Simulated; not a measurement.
Task: KH (rock salt, Fm-3m) is relaxed with plane-wave PAW PBE. What lattice parameters of the conventional cell result?

Result: a = 5.698 Å.

Task: Is it a metal or does it have a gap at this level?

Result: A gap of 3.43 eV, direct.

The workflow started from an entry of the Crystallography Open Database (COD). Its standing as an ambient phase is unchecked. Symmetry was held in the PBE relaxation; its stability against distortions is not shown here.

Potentials: the later of the program's two PAW sets.
